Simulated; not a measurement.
Input:

Input:
```yaml
crystal:
  lattice:
    - [6.0093834402, 0.0, 0.0]
    - [0.0, 6.0093834402, 0.0]
    - [0.0, 0.0, 6.0093834402]
  atoms:
    - { symbol: Pt, position: [0.0, 0.0, 0.0] }
    - { symbol: Pt, position: [0.5, 0.0, 0.5] }
    - { symbol: Pt, position: [0.5, 0.5, 0.0] }
    - { symbol: Pt, position: [0.0, 0.5, 0.5] }
    - { symbol: As, position: [0.3839495856, 0.3839495856, 0.3839495856] }
    - { symbol: As, position: [0.1160504144, 0.6160504144, 0.8839495856] }
    - { symbol: As, position: [0.8839495856, 0.1160504144, 0.6160504144] }
    - { symbol: As, position: [0.6160504144, 0.8839495856, 0.1160504144] }
    - { symbol: As, position: [0.6160504144, 0.6160504144, 0.6160504144] }
    - { symbol: As, position: [0.8839495856, 0.3839495856, 0.1160504144] }
    - { symbol: As, position: [0.1160504144, 0.8839495856, 0.3839495856] }
    - { symbol: As, position: [0.3839495856, 0.1160504144, 0.8839495856] }
kpoints:
  mp_grid: { grid: [4, 4, 4] }
hamiltonian:
  xc: r2scan
  pseudopotentials: { kind: paw }
scf:
  occupations: { method: fixed }
phonons:
  method: dfpt
  response_accuracy: low
  qmesh: [2, 2, 2]
  interpolated_qmesh: [9, 9, 9]
  dielectric: true
  rigid_motions: translations
  temperatures: { t_max: 1000, t_step: 50 }
  qpath:
    path:
      - [[0.0, 0.0, 0.0], [0.0, 0.5, 0.0], [0.5, 0.5, 0.0], [0.0, 0.0, 0.0], [0.5, 0.5, 0.5], [0.0, 0.5, 0.0]]  # Γ-X-M-Γ-R-X
      - [[0.5, 0.5, 0.5], [0.5, 0.5, 0.0], [0.5, 0.0, 0.0]]  # R-M-X_1
    npoints: 11
```

Output (shortened):

```
WARN phonons: the dynamical matrix that this run interpolates holds no multipole term above the dipole-dipole one, and a site of this crystal is no centre of …
Pseudopotential: Pt, paw, valence charge 18
Pseudopotential: As, paw, valence charge 15
Functional definition: r2SCAN
Crystal: 12 atoms, lattice volume = 217.015 Å³
Basis set: ecut = 500 eV, 5497 PW (Γ), exchange–correlation on 240×240×240 points (125 copies of the dense FFT grid, shifted against one another)
Bands: 116, of which v1, the nominal top of the filled ones, is band 96 counted from 1 (95 counted from 0)
Symmetry: 24 space group operations
k-points: 36 of 64 (irreducible under 1 space group operation, time reversal used)
SCF 1 converged in 10 iterations: F = -89070.931662 eV  dr2 = 7.89e-12
── the response to a field inside a basis, on 10×10×10 k-points: an SCF that follows is theirs, and a resumed run solves both again ──
Crystal: 12 atoms, lattice volume = 217.015 Å³
Bands: 97, of which v1, the nominal top of the filled ones, is band 96 counted from 1 (95 counted from 0)
k-points: 45 of 1000
SCF 1 converged in 6 iterations: F = -89069.502615 eV  dr2 = 3.34e-9
WARN: field response: inside a basis, on 10×10×10 points, no mesh in reach settles it …
WARN: field response: ε∞ stands inside a basis, on 10×10×10 points …
SCF converged after 10 iterations
Free energy (F): -89070.931662 eV
Harris-Foulkes:  -89070.931662 eV  (|F-HF|=1.02e-10)
Internal energy: -89070.931662 eV  (E = F + TS)
E sigma→0 (E₀):  -89070.931662 eV
Fermi energy:    14.391217 eV
--- Per-component energies (eV) ---
  E_band       = -2663.133763
  E_kinetic    = 3377.406479
  E_local      = -19622.137725  (includes V_loc(G=0)·N_el)
  E_nonlocal   = -4557.655758
  E_hartree    = 9745.117604
  E_xc         = -1600.599288
  E_vxc        = -2036.022383  (∫ρ·V_xc dr)
  E_paw        = -52704.326095  (= ΣΔE_a)
  E_vpaw       = 562.440081  (= ΣTr[D̂ρ^β])
  E_aug_tail   = 0.000539  (compensation charges beyond the density's cutoff)
  E_vtau       = 122.599674  (kinetic-family band-sum trace: ∫τ·v_τ [+ j·A + Jᵃ·Aᵃ] dr)
  E_ewald      = -23696.152179
  E_core_change = -12.585240  (= ΣΔE_core)
  E_smearing   =  0.000000  (= −TS)
  E_closure    = 0.000000  (closes the sum)
  Σ components = -89070.931662   (vs F -89070.931662, Δ=0.00e0)
--- Band table (eV; the first three rows and the last of 36) ---
  k-point 0: bands = ["-86.5822", "-86.5821", "-86.5821", "-86.5821", "-40.2148", "-40.2148", "-40.2148", "-40.2136", "-40.2136", "-40.2132", "-40.2132", "-40.2132", "-40.0871", "-40.0867", "-40.0867", "-40.0867", "-21.9197", "-21.9197", "-21.9197", …
  k-point 1: bands = ["-86.5822", "-86.5821", "-86.5821", "-86.5821", "-40.2146", "-40.2146", "-40.2146", "-40.2138", "-40.2135", "-40.2134", "-40.2134", "-40.2132", "-40.0871", "-40.0868", "-40.0867", "-40.0867", "-21.9195", "-21.9195", "-21.9190", …
  k-point 2: bands = ["-86.5821", "-86.5821", "-86.5821", "-86.5821", "-40.2144", "-40.2144", "-40.2142", "-40.2142", "-40.2136", "-40.2136", "-40.2134", "-40.2134", "-40.0869", "-40.0869", "-40.0867", "-40.0867", "-21.9192", "-21.9192", "-21.9177", …
  k-point 35: bands = ["-86.5821", "-86.5821", "-86.5821", "-86.5821", "-40.2147", "-40.2147", "-40.2147", "-40.2147", "-40.2131", "-40.2131", "-40.2131", "-40.2131", "-40.0868", "-40.0868", "-40.0868", "-40.0868", "-21.9174", "-21.9174", "-21.9174", …
--- Phonons (Γ-DFPT): 2 representative perturbations + reference, on 36 of 64 k-points (Σ response iterations 15) ---
  ASR residual: 1.072e-3 → 0.000e0 eV/Å²; symmetrization residual: 1.645e-3 eV/Å²
  ASR residual per site (eV/Å²): 1.07e-3 1.07e-3 1.07e-3 1.07e-3 2.03e-4 2.03e-4 2.03e-4 2.03e-4 2.03e-4 2.03e-4 2.03e-4 2.03e-4
  Γ frequencies (cm⁻¹): 0.00 0.00 0.00 106.24 109.81 109.81 109.81 118.23 118.23 150.65 150.65 150.65 173.17 181.17 181.17 181.17 205.73 205.73 215.43 215.43 215.43 233.10 233.10 233.10 239.94 239.94 245.60 245.60 245.60 255.49 255.49 255.49 272.47 288.39 288.39 288.39
  ε∞ (high-frequency dielectric tensor):
       23.545167     0.000000     0.000000
        0.000000    23.545167     0.000000
        0.000000     0.000000    23.545167
  ε⁰ (static dielectric tensor: ions relaxed, cell fixed):
       27.340395     0.000000     0.000000
        0.000000    27.340395     0.000000
        0.000000     0.000000    27.340395
  ε⁰ − ε∞ (ionic part):
        3.795228     0.000000     0.000000
        0.000000     3.795228     0.000000
        0.000000     0.000000     3.795228
  softest optical mode at Γ: 106.24 cm⁻¹; the repairs (sum rule, projections) moved no ω² at Γ by more than (14.77 cm⁻¹)²
  Born effective charges Z* (e; rows j = field, columns β = displacement):
    site 0:
        -3.69101   -0.93649   -0.46028
        -0.46028   -3.69101   -0.93649
        -0.93649   -0.46028   -3.69101
    site 1:
        -3.69101   -0.93649    0.46028
        -0.46028   -3.69101    0.93649
         0.93649    0.46028   -3.69101
    site 2:
        -3.69101    0.93649    0.46028
         0.46028   -3.69101   -0.93649
         0.93649   -0.46028   -3.69101
    site 3:
        -3.69101    0.93649   -0.46028
         0.46028   -3.69101    0.93649
        -0.93649    0.46028   -3.69101
    site 4:
         1.84550    0.36525    0.21116
         0.21116    1.84550    0.36525
         0.36525    0.21116    1.84550
    site 5:
         1.84550    0.36525   -0.21116
         0.21116    1.84550   -0.36525
        -0.36525   -0.21116    1.84550
    site 6:
         1.84550   -0.36525   -0.21116
        -0.21116    1.84550    0.36525
        -0.36525    0.21116    1.84550
    site 7:
         1.84550   -0.36525    0.21116
        -0.21116    1.84550   -0.36525
         0.36525   -0.21116    1.84550
    site 8:
         1.84550    0.36525    0.21116
         0.21116    1.84550    0.36525
         0.36525    0.21116    1.84550
    site 9:
         1.84550    0.36525   -0.21116
         0.21116    1.84550   -0.36525
        -0.36525   -0.21116    1.84550
    site 10:
         1.84550   -0.36525   -0.21116
        -0.21116    1.84550    0.36525
        -0.36525    0.21116    1.84550
    site 11:
         1.84550   -0.36525    0.21116
        -0.21116    1.84550   -0.36525
         0.36525   -0.21116    1.84550
  Z* charge neutrality: 4.984e-2 e pre-enforcement
  solved inside a basis spanned on kpoints, on 10×10×10 k-points, which do not settle them: ε∞ is read to err by 1.2e0, Z* by 2.1e-1 e (field_mesh …
  optical modes at Γ without the LO–TO term, one row a degenerate level:
      ω (cm⁻¹)  modes    IR ((D/Å)²/amu)
        106.24      1             0.0000
        109.81      3             1.7639
        118.23      2             0.0000
        150.65      3             0.8504
        173.17      1             0.0000
        181.17      3            15.4282
        205.73      2             0.0000
        215.43      3             0.0000
        233.10      3            10.1514
        239.94      2             0.0000
        245.60      3            19.1711
        255.49      3             0.0000
        272.47      1             0.0000
        288.39      3             0.0000
  optical modes at Γ + LO–TO along q̂ = [1.0000, 0.0000, 0.0000]:
      ω (cm⁻¹)  modes    IR ((D/Å)²/amu)
        106.24      1             0.0000
        109.81      2             1.1759
        110.73      1             0.4045
        118.23      2             0.0000
        150.65      2             0.5670
        150.95      1             0.1657
        173.17      1             0.0000
        181.17      2            10.2855
        186.22      1             3.7988
        205.73      2             0.0000
        215.43      3             0.0000
        233.10      2             6.7676
        235.21      1             1.5374
        239.94      2             0.0000
        245.60      2            12.7807
        252.52      1             9.8820
        255.49      3             0.0000
        272.47      1             0.0000
        288.39      3             0.0000
  optical modes at Γ + LO–TO along q̂ = [0.0000, 1.0000, 0.0000]:
      ω (cm⁻¹)  modes    IR ((D/Å)²/amu)
        106.24      1             0.0000
        109.81      2             1.1759
        110.73      1             0.4045
        118.23      2             0.0000
        150.65      2             0.5670
        150.95      1             0.1657
        173.17      1             0.0000
        181.17      2            10.2855
        186.22      1             3.7988
        205.73      2             0.0000
        215.43      3             0.0000
        233.10      2             6.7676
        235.21      1             1.5374
        239.94      2             0.0000
        245.60      2            12.7807
        252.52      1             9.8820
        255.49      3             0.0000
        272.47      1             0.0000
        288.39      3             0.0000
  optical modes at Γ + LO–TO along q̂ = [0.0000, 0.0000, 1.0000]:
      ω (cm⁻¹)  modes    IR ((D/Å)²/amu)
        106.24      1             0.0000
        109.81      2             1.1759
        110.73      1             0.4045
        118.23      2             0.0000
        150.65      2             0.5670
        150.95      1             0.1657
        173.17      1             0.0000
        181.17      2            10.2855
        186.22      1             3.7988
        205.73      2             0.0000
        215.43      3             0.0000
        233.10      2             6.7676
        235.21      1             1.5374
        239.94      2             0.0000
        245.60      2            12.7807
        252.52      1             9.8820
        255.49      3             0.0000
        272.47      1             0.0000
        288.39      3             0.0000
  non-analytic LO–TO correction: the dipole-dipole term of the run's Born effective charges and high-frequency dielectric tensor (where they are solved with …
--- Phonons (arbitrary-q DFPT): 4 irreducible q on the 2×2×2 mesh ---
  q = [0.0000, 0.0000, 0.0000] (star 1, of the zone-centre solve; hermiticity 2.00e-4, symmetrization 3.42e-10):  0.00  0.00  0.00 106.24 109.81 109.81 109.81 118.23 118.23 150.65 150.65 150.65 173.17 181.17 181.17 181.17 205.73 205.73 215.43 215.43 215.43 …
  q = [0.0000, 0.0000, -0.5000] (star 3, 6 solved perturbations on 36 of 64 k-point pairs; hermiticity 2.22e-4, symmetrization 1.14e-12): 72.70 72.70 74.19 74.19 125.60 125.60 128.81 128.81 133.99 133.99 136.17 136.17 162.25 162.25 169.64 169.64 217.51 217.51 …
  q = [0.0000, -0.5000, -0.5000] (star 3, 6 solved perturbations on 36 of 64 k-point pairs; hermiticity 1.68e-4, symmetrization 6.98e-13): 101.36 101.36 101.36 101.36 112.68 112.68 112.68 112.68 144.57 144.57 144.57 144.57 153.47 153.47 153.47 153.47 215.37 …
  q = [-0.5000, -0.5000, -0.5000] (star 1, 2 solved perturbations on 36 of 64 k-point pairs; hermiticity 2.15e-5, symmetrization 2.53e-12): 110.31 110.31 110.31 110.31 114.34 114.34 114.34 114.34 135.37 135.37 135.37 135.37 160.31 160.31 160.31 160.31 200.39 …
  sum rule: each row above includes the acoustic sum rule's correction from the zone centre's row sums; it moved no ω² by more than (1.38 cm⁻¹)²
  mesh force constants: q→R imaginary residual 2.39e-17; ASR residual 1.072e-3 → 0.000e0 eV/Å²; symmetrization residual 1.066e-14 eV/Å²
  interpolated dispersion: 80 rows × 36 modes
  density of states and harmonic sums: on the 9×9×9 q-mesh, interpolated from the force constants of a 2×2×2 supercell (with the dipole–dipole term)
  largest difference from the sums on the solved wave vectors: F 9.19e-2 eV, S 1.24e-4 and C_V 3.19e-5 eV/K
  zero-point energy: 0.430953 eV/cell   skipped modes (ω ≤ 0): 3   left out of the sums: 1.14e-4 of the cell's modes …
```

Cost: about 120 core-minutes (a rough figure) on shared cores.

Space group Pa-3. The r²SCAN relaxation kept the symmetry of its start. No spin polarisation was allowed. Scalar-relativistic: spin–orbit coupling is off unless named, which matters more the heavier the elements.

Potentials: the later of the program's two PAW sets.

The program is a plane-wave DFT code.
